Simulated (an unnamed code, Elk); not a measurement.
# TlF: strain and displacement

```
Tl F
1.0
     0.00000    2.74750    3.04000
     2.59000    0.00000    3.04000
     2.59000    2.74750    0.00000
Tl F
1 1
Direct
  0.00000 0.00000 0.00000
  0.50000 0.50000 0.50000
```

Atom numbers follow the list: Tl1, F2.

The cell comes from COD entry 1010462, which wasn't checked; take it as a given geometry. It is an old determination, and later ones may differ.

Spin–orbit coupling is left out, though it moves levels of the heavy atoms by tenths of an eV or more.

Level of theory: Elk 11.2.3 with local patches, DFT, PBE, all-electron APW+lo, Dirac cores, scalar-relativistic bands.


x, y and z are the Cartesian axes of the cell as listed; fractional coordinates follow a strain, and an engineering shear is twice the off-diagonal strain component.

Vzz stands for the principal value of largest size of the field-gradient tensor, whatever its axis.

No spin–orbit coupling: at heavy atoms the gradients can be off by tens of per cent for that reason.

Problem. One change gave: Vzz in 10²¹ V/m²: Tl1 13.49 → 13.44 (η = 0.94), F2 -0.21 → -0.23 (η = 0.62); gap on the k mesh 1.94 → 1.88 eV. Which change was it?
A. equal xy, yz and zx engineering shear strains of -1.5 %
B. atom 1 (Tl) moved by (0.0700, 0.0000, 0.0000) Å
C. z strained by +2 % at fixed volume

Solution. A. For atom 1 (Tl) moved by (0.0700, 0.0000, 0.0000) Å: Vzz in 10²¹ V/m²: Tl1 13.49 → 13.74 (η = 1.00), F2 -0.21 → -0.23 (η = 0.59); gap on the k mesh 1.94 → 1.95 eV. For z strained by +2 % at fixed volume: Vzz in 10²¹ V/m²: Tl1 13.49 → 16.01 (η = 0.83), F2 -0.21 → -0.22 (η = 0.14); gap on the k mesh 1.94 → 1.90 eV.
